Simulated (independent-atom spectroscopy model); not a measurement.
X-ray reflectivity of Al₂O₃ / HfN / Si

Model calculation of the specular X-ray reflectivity by Parratt recursion with Névot-Croce roughness and Henke factors; no beam divergence or background; θ is the grazing angle of incidence, not 2θ. Photon energy 8047.8 eV; layers from the top.

```
layer  density (g/cm³)  thickness (nm)  roughness of its top (nm)
Al₂O₃             3.53            17.7                       0.59
  HfN            13.11            19.2                       0.44
   Si             2.33       substrate                       0.76
```

(θ (°), log₁₀ R): (0.080, 0.00), (0.110, 0.00), (0.140, -0.01), (0.170, -0.01), (0.200, -0.01), (0.230, -0.02), (0.260, -0.02), (0.290, -0.05), (0.320, -0.14), (0.350, -0.17), (0.380, -0.11), (0.410, -0.14), (0.440, -0.26), (0.470, -0.61), (0.500, -1.26), (0.530, -1.30), (0.560, -0.95), (0.590, -1.14), (0.620, -1.91), (0.650, -2.71), (0.680, -2.23), (0.710, -1.98), (0.740, -1.76), (0.770, -1.84), (0.800, -2.34), (0.830, -2.82), (0.860, -2.44), (0.890, -2.43), (0.920, -2.56), (0.950, -2.53), (0.980, -2.61), (1.010, -3.04), (1.040, -3.17), (1.070, -2.80), (1.100, -2.76), (1.130, -2.99), (1.160, -3.24), (1.190, -3.32), (1.220, -3.59), (1.250, -3.72)

The reflectivity stays below one half from 0.47° on. Away from its ends the grid shows 6 minima deeper than 0.02 in log₁₀ R, and log₁₀ R is -3.7 at 1.25°. Above the critical angle this step would barely resolve the fastest fringes.
